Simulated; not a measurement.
**Is this MnBr4 stable against decomposition?**

These are results of DFT PBE, scalar-relativistic, plane waves, PAW, not measurements. All cells share a 420 eV cutoff and Γ-centred k meshes spaced about 0.3 Å⁻¹ or finer (0.25 for metals, 2π included). Spin is collinear.

Formation energies are uncorrected and refer to the elements' standard structures at the same level. The references include crystalline Br.

All energies are static (0 K, no zero-point motion). For metals, differences of a few meV/atom aren't resolved. Weakly bound directions are ill-defined at this level, which has no dispersion term (MnBr4 Cmmm, MnBr2 P-3m1). In such compounds of Mn a zero gap at this level may well be an artefact, since no Hubbard U is applied. The reference form of Br is held partly by dispersion forces, which this level lacks. The magnetic state reached may not be the lowest.

The competitors are the elements and 1 reference phase of this chemical system (from databases or known types: MnBr2), relaxed at the same level; other known phases may be missing.

The candidate was reached from: FeCl4 type (Cmmm).

```yaml
crystal:
  lattice:
    - [6.83600, 0.00000, 0.00000]
    - [0.00000, 3.59343, 0.00000]
    - [-2.69948, 0.00000, 13.40286]
  atoms:
    - { symbol: Mn, position: [0.50000, 0.50000, 0.00000] }
    - { symbol: Mn, position: [0.50000, 0.50000, 0.50000] }
    - { symbol: Br, position: [0.22412, 0.50000, 0.86206] }
    - { symbol: Br, position: [0.66573, 0.00000, 0.91713] }
    - { symbol: Br, position: [0.33427, 0.00000, 0.08287] }
    - { symbol: Br, position: [0.77588, 0.50000, 0.13794] }
    - { symbol: Br, position: [0.22412, 0.50000, 0.36206] }
    - { symbol: Br, position: [0.66573, 0.00000, 0.41713] }
    - { symbol: Br, position: [0.33427, 0.00000, 0.58287] }
    - { symbol: Br, position: [0.77588, 0.50000, 0.63794] }
```

Question: Is it stable, and against what?

Answer: Stable against them. Its formation energy is -0.483 eV/atom. The lowest competing mixture at this composition is this:

| phase | space group | source | share of atoms | ΔE_f (eV/atom) |
| --- | --- | --- | --- | --- |
| Br | - | element | 0.4000 | 0.000 |
| MnBr2 | P-3m1 (No. 164) | COD | 0.6000 | -0.786 |

The mixture lies at -0.472 eV/atom, and the candidate lies 11 meV/atom below it. The candidate matches no cell in the subsets of the Crystallography Open Database and the Materials Project at hand. So it is stable against the phases compared, though an unlisted phase or errors of the functional could undo that. Phonons aren't part of this comparison. It carries opposed moments near 3.0 μB on the magnetic atoms; signs in the order of the file + − 0 0 0 0 0 0 0 0.
